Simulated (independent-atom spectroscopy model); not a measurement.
X-ray reflectivity of GaAs / PbS / IrO₂ / WSe₂ / Al₂O₃

Model calculation of the specular X-ray reflectivity by Parratt recursion with Névot-Croce roughness and Henke factors; no beam divergence or background; θ is the grazing angle of incidence, not 2θ. Photon energy 8047.8 eV; layers from the top.

```
layer  density (g/cm³)  thickness (nm)  roughness of its top (nm)
 GaAs             4.83            2.64                       0.27
  PbS             6.53            2.12                       0.71
 IrO₂            11.31            4.17                       0.61
 WSe₂             8.52            16.9                       0.99
Al₂O₃             3.95       substrate                       0.24
```

```tsv
θ (°)	log₁₀ R
0.09	-0.01
0.13	-0.02
0.17	-0.03
0.21	-0.03
0.25	-0.05
0.29	-0.06
0.33	-0.10
0.37	-0.18
0.41	-0.60
0.45	-0.82
0.49	-1.07
0.53	-1.90
0.57	-2.39
0.61	-2.27
0.65	-2.23
0.69	-2.24
0.73	-2.58
0.77	-2.84
0.81	-2.38
0.85	-2.28
0.89	-2.55
0.93	-3.15
0.97	-2.96
1.01	-2.76
1.05	-2.99
1.09	-3.82
1.13	-3.59
1.17	-3.21
1.21	-3.38
1.25	-4.26
1.29	-4.25
1.33	-3.71
1.37	-3.88
1.41	-4.99
1.45	-4.37
1.49	-3.96
1.53	-4.23
1.57	-5.55
1.61	-4.17
1.65	-3.83
```

The reflectivity stays below one half from 0.41° on. Away from its ends the grid shows 7 minima deeper than 0.02 in log₁₀ R, and log₁₀ R is -3.8 at 1.65°.
